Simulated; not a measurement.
**How far is this CuO from the hull?**

These are results of DFT PBE, scalar-relativistic, plane waves, PAW, not measurements. All cells share a 420 eV cutoff and Γ-centred k meshes spaced at most about 0.3 Å⁻¹ (about 0.25 or finer for metals, 2π included). Cells run with spin keep no moment; the others have no spin polarisation.

The zero of energy is the elements' standard structures at the same level (O₂ as a molecule); no fitted shifts are applied.

These are static total energies at zero pressure. In such compounds of Cu a zero gap at this level may well be an artefact, since no Hubbard U is applied.

The competitors are the elements and 7 reference phases of this chemical system (from databases or known types: Cu2O, Cu3O, Cu3O4, Cu4O3, Cu8O, CuO, CuO2), relaxed at the same level; other known phases may be missing.

This is a two-dimensional sheet: the third axis spans vacuum and isn't periodic.

```xyz
2
Lattice="3.1869 -0.0049 0.0000 -1.5885 2.7667 0.0000 0.0000 0.0000 23.9298" Properties=species:S:1:pos:R:3 pbc="T T F"
Cu    1.5882    2.7460    7.5000
O     1.5846    0.9047    7.5000
```

**Question.** Where does it stand against these competitors?

**Answer.** Not the lowest form: another structure of the same formula lies lower. Its formation energy is -0.327 eV/atom. The lowest competing phase at this composition is this:

| phase | space group | source | share of atoms | ΔE_f (eV/atom) |
| --- | --- | --- | --- | --- |
| CuO | Cccm (No. 66) | Materials Project | 1.0000 | -0.570 |

The candidate lies 0.24 eV/atom above this phase. The rivals are bulk phases, so the margin includes the cost of making a free sheet.
